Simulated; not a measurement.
In LDA (plane waves, PAW), MoS₂ in the hexagonal phase (P6_3/mmc; Mo on 2b, S on 4f) relaxes to a = 3.128 Å, c = 12.199 Å. Mo has 6 nearest neighbours from 2.38 Å (trigonal prismatic); S has 3 nearest neighbours from 2.38 Å (trigonal pyramidal). Against the elements it lies at -1.01 eV/atom, with no fitted shifts.

The Kohn–Sham gap is 0.81 eV (indirect). The valence maximum lies at Γ and the conduction minimum on the K–Γ line, 44 % of the way from K (6 equivalent valleys). Electrons at the band edge weigh 0.45, 0.59, 0.79 mₑ (principal values). The hole mass is 0.74, 0.74, 0.81 mₑ (principal values).

The relaxed-ion elastic constants in GPa are C11 = 239, C12 = 62.8, C13 = 17.2, C33 = 33.0, C44 = 10.5. The elastic constants imply a Debye temperature near 329 K. Perturbation theory gives ε∞ = 15.4 (xx = yy), 7.06 (zz). Letting the ions move raises it to ε0 = 15.6 (xx = yy), 7.11 (zz). Born charges are Mo -0.97, S +0.48 e. The phonon dispersion is stable (no imaginary branch). Without the LO–TO term the highest mode at Γ lies at 477 cm^-1.

The first step of the workflow began from a Materials Project structure, measured or hypothetical. Its sites differ from those of the usual phase in this space group: another stacking or structure type. Symmetry was held in the LDA relaxation. The run is not spin-polarised. A crystal of weakly bound layers computed without a dispersion correction: the cell and the soft elastic constants depend strongly on that. The references are the lowest solids computed at this level, not always the standard phases. Spin–orbit coupling is left out wherever it is not named.

Potentials: the earlier of the program's two PAW sets. The files were generated under PBE; for other functionals the program regenerates the frozen cores, and for LDA and PBEsol the local potential too.
